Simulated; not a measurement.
Input:

Input:
```yaml
crystal:
  lattice:
    - [-2.0731608389, 2.0731608389, 4.4368612693]
    - [2.0731608389, -2.0731608389, 4.4368612693]
    - [2.0731608389, 2.0731608389, -4.4368612693]
  atoms:
    - { symbol: Ti, position: [0.9809920836, 0.4809920836, 0.5] }
    - { symbol: Ti, position: [0.2309920836, 0.2309920836, 0.0] }
    - { symbol: Ti, position: [0.7690079164, 0.7690079164, 0.0] }
    - { symbol: Ti, position: [0.5190079164, 0.0190079164, 0.5] }
    - { symbol: N, position: [0.75, 0.25, 0.5] }
    - { symbol: N, position: [0.0, 0.0, 0.0] }
kpoints:
  mp_grid: { grid: [14, 14, 14] }
hamiltonian:
  xc: pbe
  pseudopotentials: { kind: paw }
scf:
  occupations: { method: fermi_dirac, width: 0.1 }
phonons:
  method: dfpt
  response_accuracy: low
  eigenvectors: true
  rigid_motions: translations
```

Output (shortened):

```
Pseudopotential: Ti, paw, valence charge 12
Pseudopotential: N, paw, valence charge 5
Functional definition: PBE
Crystal: 6 atoms, lattice volume = 76.278 Å³
Basis set: ecut = 420 eV, 1515 PW (Γ), exchange–correlation on 72×72×72 points (8 copies of the dense FFT grid, shifted against one another)
Bands: 35, of which v1, the nominal top of the filled ones, is band 29 counted from 1 (28 counted from 0)
Symmetry: 16 space group operations
k-points: 428 of 2744 (irreducible under 4 space group operations, time reversal used)
SCF iter   1: F=—  HF=-10774.575270 eV  |F-HF|=—  |Δ(HF+E_count)|=         —  Δρ=7.48e-3  dr2=4.70e-2  ethr=1.77e-3  ⟨swp⟩=4.1  Hψ=57986  notcnv=0
preconditioner: auto → Kerker (q_TF=auto, 2.607 Å⁻¹)
SCF iter   2: F=—  HF=-10774.565919 eV  |F-HF|=—  |Δ(HF+E_count)|=   9.35e-3  Δρ=3.73e-3  dr2=1.13e-2  ethr=8.10e-5  ⟨swp⟩=2.0  Hψ=19909  notcnv=0
SCF iter   3: F=—  HF=-10774.563496 eV  |F-HF|=—  |Δ(HF+E_count)|=   2.42e-3  Δρ=1.15e-3  dr2=1.51e-3  ethr=1.94e-5  ⟨swp⟩=2.3  Hψ=22013  notcnv=0
SCF iter   4: F=—  HF=-10774.563184 eV  |F-HF|=—  |Δ(HF+E_count)|=   3.12e-4  Δρ=2.93e-4  dr2=8.60e-5  ethr=2.60e-6  ⟨swp⟩=2.0  Hψ=19464  notcnv=0
SCF iter   5: F=—  HF=-10774.563166 eV  |F-HF|=—  |Δ(HF+E_count)|=   1.79e-5  Δρ=7.69e-5  dr2=4.41e-6  ethr=1.48e-7  ⟨swp⟩=2.0  Hψ=18135  notcnv=0
SCF iter   6: F=—  HF=-10774.563163 eV  |F-HF|=—  |Δ(HF+E_count)|=   2.73e-6  Δρ=2.26e-5  dr2=4.50e-7  ethr=7.60e-9  ⟨swp⟩=3.0  Hψ=29852  notcnv=0
SCF iter   7: F=—  HF=-10774.563163 eV  |F-HF|=—  |Δ(HF+E_count)|=   1.11e-7  Δρ=6.90e-6  dr2=3.06e-8  ethr=7.75e-10  ⟨swp⟩=2.5  Hψ=26556  notcnv=0
SCF iter   8: F=—  HF=-10774.563163 eV  |F-HF|=—  |Δ(HF+E_count)|=  9.17e-10  Δρ=1.36e-6  dr2=8.66e-10  ethr=5.28e-11  ⟨swp⟩=2.0  Hψ=20151  notcnv=0
SCF iter  10: F=-10774.563163 eV  HF=-10774.563163 eV  |F-HF|=1.82e-12  |Δ(HF+E_count)|=    0.00e0  Δρ=4.38e-8  dr2=9.39e-13  ethr=1.00e-12  ⟨swp⟩=5.4  Hψ=61191  notcnv=0
SCF 1 converged in 10 iterations: F = -10774.563163 eV  dr2 = 9.39e-13
DFPT response loops at Γ: preconditioner auto → Kerker (q_TF=auto, 2.607 Å⁻¹) (partly filled bands, converged f_vac=0.000) …
SCF converged after 10 iterations
Free energy (F): -10774.563163 eV
Harris-Foulkes:  -10774.563163 eV  (|F-HF|=1.82e-12)
Internal energy: -10774.472463 eV  (E = F + TS)
E sigma→0 (E₀):  -10774.517813 eV
Entropy (-TS):   -0.090700 eV (-15.117 meV/atom)
Fermi energy:    14.162791 eV
--- Per-component energies (eV) ---
  E_band       = -563.637530
  E_kinetic    = 1357.739817
  E_local      = -3634.815637  (includes V_loc(G=0)·N_el)
  E_nonlocal   = 118.636412
  E_hartree    = 1480.272672
  E_xc         = -514.183180
  E_vxc        = -646.347244  (∫ρ·V_xc dr)
  E_paw        = -4443.580509  (= ΣΔE_a)
  E_vpaw       = -719.396898  (= ΣTr[D̂ρ^β])
  E_aug_tail   = 0.000649  (compensation charges beyond the density's cutoff)
  E_ewald      = -5138.542686
  E_smearing   = -0.090700  (= −TS)
  E_closure    = 0.000000  (closes the sum)
  Σ components = -10774.563163   (vs F -10774.563163, Δ=0.00e0)
  [band-id]    e_kinetic+e_local+e_nonlocal+2·e_hartree+e_vxc+e_vpaw+e_augmentation_tail = -563.637558   (vs E_band -563.637530, Δ=-2.77e-5)
--- Band table (eV; the first three rows and the last of 428) ---
  k-point 0: bands = ["-42.8056", "-42.6779", "-42.6721", "-42.6522", "-19.3019", "-19.2258", "-19.2258", "-19.1374", "-19.1374", "-18.9998", "-18.9980", "-18.9120", "-18.9120", "-18.7774", "-18.7627", "-18.7627", "-1.8193", "-1.1823", "9.2090", "9.7595", …
  k-point 1: bands = ["-42.8021", "-42.6793", "-42.6719", "-42.6544", "-19.2981", "-19.2512", "-19.2094", "-19.1610", "-19.1177", "-18.9837", "-18.9810", "-18.9233", "-18.9077", "-18.7822", "-18.7815", "-18.7629", "-1.7617", "-1.1395", "9.0861", "9.6736", …
  k-point 2: bands = ["-42.7921", "-42.6834", "-42.6716", "-42.6604", "-19.3091", "-19.2837", "-19.2123", "-19.1635", "-19.0655", "-18.9654", "-18.9585", "-18.9355", "-18.8953", "-18.8295", "-18.7964", "-18.7640", "-1.5971", "-1.0186", "8.7800", "9.4029", …
  k-point 427: bands = ["-42.7504", "-42.7504", "-42.6538", "-42.6538", "-19.3335", "-19.3335", "-19.1047", "-19.1047", "-18.9919", "-18.9919", "-18.9375", "-18.9375", "-18.8742", "-18.8742", "-18.8367", "-18.8367", "-1.4585", "-1.4585", "8.9376", "8.9376", …
--- Phonons (Γ-DFPT): 5 representative perturbations + reference, on 428 of 2744 k-points (Σ response iterations 15) ---
  ASR residual: 1.376e-3 → 0.000e0 eV/Å²; symmetrization residual: 8.384e-5 eV/Å²
  ASR residual per site (eV/Å²): 1.38e-3 1.38e-3 1.38e-3 1.38e-3 2.60e-5 2.60e-5
  Γ frequencies (cm⁻¹): 0.00 0.00 0.00 212.51 212.51 244.33 244.33 290.61 292.29 301.08 301.08 314.74 589.81 589.81 599.29 605.43 605.43 623.11
  non-analytic LO–TO correction: not included (Born effective charges unavailable; polar crystals: no LO–TO splitting at Γ)
```

Cost: about 11 core-minutes (a rough figure) on shared cores.

Space group I4_1/amd (anti-anatase). The first step of the workflow began from a Materials Project structure, measured or hypothetical; the Crystallography Open Database files this formula in space group No. 141, but the cells were not matched. Whether it is the stable phase at ambient conditions was not checked. Symmetry was held in the PBE relaxation; of distortions, only those at the zone centre were tested. The run is not spin-polarised. As this level gives no gap, phonon frequencies hold no LO–TO term and depend on the k-mesh and smearing (Fermi–Dirac, 0.1 eV here).

Potentials: the later of the program's two PAW sets.

The program is a plane-wave DFT code.
